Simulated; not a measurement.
Al2Au (fluorite or antifluorite type), relaxed and computed with several functionals (plane waves, PAW).

```tsv
functional	a (Å)	ΔH_f (eV/atom)	B₀ by P(V) fit (GPa)
PBE	6.060	-0.44	104
r²SCAN	6.010	-0.49	118
LDA	5.956	-0.50	121
PBEsol	6.002	-0.45	115
```

All cells were relaxed under the symmetry of their starts (and spin orders); stability against distortions was not tested throughout. Scalar-relativistic: spin–orbit coupling is off unless named, which matters more the heavier the elements.

Potentials: the earlier of the program's two PAW sets. The files were generated under PBE; for other functionals the program regenerates the frozen cores, and for LDA and PBEsol the local potential too.

The program is a plane-wave DFT code.

Formation energies count from the lowest solids of the elements computed at the same level, not from gases.
